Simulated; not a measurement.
Question: TaSi$_{2}$ in space group P6_222 (No. 180; Si on 6j, Ta on 3d) is relaxed with the unnamed program at the PBEsol level (PAW). What lattice parameters of the conventional cell result?

Answer: a = 4.762 Å, c = 6.553 Å.

Question: Give the free coordinates with the occupied sites.

Answer: In one choice of origin and axes:

```
atom  site  symmetry       x       y       z
----  ----  --------  ------  ------  ------
Si      6j       ..2  0.3182  0.1591  0.1667
Ta      3d       222  0.5000  0.0000  0.5000
```

Question: Is it a metal or does it have a gap at this level?

Answer: No gap at this level.

The PBEsol relaxation kept the symmetry of its start. No spin polarisation was allowed. Scalar-relativistic: spin–orbit coupling is off unless named, which matters more the heavier the elements.

Potentials: the later of the program's two PAW sets.
